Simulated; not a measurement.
SnTe (rock salt)

```xyz
2
Lattice="0.0000 3.2044 3.2044 3.2044 0.0000 3.2044 3.2044 3.2044 0.0000" Properties=species:S:1:pos:R:3 pbc="T T T"
Te     0.0000     0.0000     0.0000
Sn     3.2044     3.2044     3.2044
```

Scan: atom 1 (Te, nearest neighbour Sn at 3.204 Å; its periodic images, 4.5 Å or more away, move with it) is displaced along Cartesian z, direction (0.000, 0.000, 1.000) in Cartesian axes, by s. The other atoms stay.

Calculation: PBE (plane waves to 420 eV, PAW, scalar-relativistic). k mesh 7×7×7 (Γ-centred), Fermi-Dirac smearing 0.05 eV. The energy includes the smearing's −TS. SnTe was relaxed with its symmetry unable to fall. Spin-orbit coupling is left out, though Te is heavy. The zero of ΔE is the undisplaced structure.

| s (Å) | ΔE (meV/cell) |
|---|---|
| -0.640 | 496.4 |
| -0.512 | withheld |
| -0.384 | 65.2 |
| -0.256 | 9.4 |
| -0.128 | -1.2 |
| 0.000 | 0.0 |
| 0.128 | -1.2 |
| 0.256 | 9.4 |
| 0.384 | 65.2 |
| 0.512 | withheld |
| 0.640 | 496.4 |

**Question.** Fit an even polynomial form (powers 2, 4, 6) to the given rows and predict ΔE at s = -0.512.

**Answer.** Least squares on the 9 given rows: ΔE = (-120.6)·s² + (4136)·s⁴ + (-2155)·s⁶, in meV/cell with s in Å; root-mean-square residual 0.17 meV/cell. At -0.512 the fit gives 213.8 meV/cell; the calculation gives 209.4 meV/cell, so the interpolation is off by 4.4 (+2.1 %). The quadratic term alone would give -31.6 meV/cell: it is negative, as the undisplaced cell is unstable along this move.

(A displaced cell: forces are minus the slopes of the energy, force constants its curvatures, and phonons follow from these.)
